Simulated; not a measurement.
One crystal and one scan (energy against volume) at two levels, PBE (plane waves to 420 eV, PAW, scalar-relativistic) and PBEsol (plane waves to 420 eV, PAW, scalar-relativistic), each from its own relaxed cell and on its own mesh. The cell shown is that of PBE.

CoPdO2 (usually written PdCoO2; delafossite type, space group R-3m)

```
CoPdO2
1.0
    1.43097     0.82617     5.94471
   -1.43097     0.82617     5.94471
    0.00000    -1.65234     5.94471
Pd Co O
1 1 2
Direct
  0.00000   0.00000   0.00000
  0.50000   0.50000   0.50000
  0.11283   0.11283   0.11283
  0.88717   0.88717   0.88717
```

Equation-of-state scan: isotropic scaling of the cell above, V₀ being its volume. The atoms relax within the cell's symmetry.

The energy includes the smearing's −TS. CoPdO2 is run without spin polarisation and with no Hubbard U. PdCoO2 is a known metallic delafossite; the cell here was built from the delafossite prototype and relaxed, not taken from a measurement. CoPdO2 was relaxed with its symmetry unable to fall. With the shape held, the modulus is that of even scaling; a crystal free to change shape is softer. Percentages come from the unrounded values.

Results of PBE:

* **Lattice constant a (Å)**: 2.862
* **Lattice constant c (Å)**: 17.83
* **Relaxed volume (Å³/atom)**: 10.54
* **Bulk modulus at fixed cell shape B₀ (third-order Birch-Murnaghan fit) (GPa)**: 207.1

Question: Estimate the PBEsol values.

Answer: 
```csv
quantity,PBEsol,PBE − PBEsol
Lattice constant a (Å),2.815,+0.047 (+1.7 %)
Lattice constant c (Å),17.63,+0.20 (+1.1 %)
Relaxed volume (Å³/atom),10.08,+0.46 (+4.6 %)
Bulk modulus at fixed cell shape B₀ (third-order Birch-Murnaghan fit) (GPa),238.5,-31.4 (-13 %)
```

PBE gives the higher value for: lattice constant a; lattice constant c; relaxed volume. PBE gives the lower value for: bulk modulus at fixed cell shape B₀.

(Under strain, the slope of the energy per volume gives the stress and its curvature an elastic modulus.)
